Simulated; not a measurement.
La$_{3}$Tl:
```yaml
crystal:
  lattice:
    - [5.08342, 0.00000, 0.00000]
    - [0.00000, 5.08342, 0.00000]
    - [0.00000, 0.00000, 5.08342]
  atoms:
    - { symbol: Tl, position: [0.00000, 0.00000, 0.00000] }
    - { symbol: La, position: [0.00000, 0.50000, 0.50000] }
    - { symbol: La, position: [0.50000, 0.00000, 0.50000] }
    - { symbol: La, position: [0.50000, 0.50000, 0.00000] }
```

This is the PBE-relaxed structure.

**Question.** All from PBE in a plane-wave PAW code, unless another level is named. Estimate the formation energy from the elements (no fitted shifts).

**Answer.** -0.24 eV/atom.

**Question.** What about the density of states at the Fermi level?

**Answer.** 2.0 states/eV per atom (mean over ±0.08 eV).

Space group Pm-3m (Cu3Au type). The workflow started from an entry of the Crystallography Open Database (COD). Whether it is the stable phase at ambient conditions was not checked. The PBE relaxation kept the symmetry of its start; whether a distortion lowers the energy is not shown. The references are the lowest solids computed at this level, not always the standard phases. Spin–orbit coupling is left out wherever it is not named.

Potentials: the later of the program's two PAW sets.
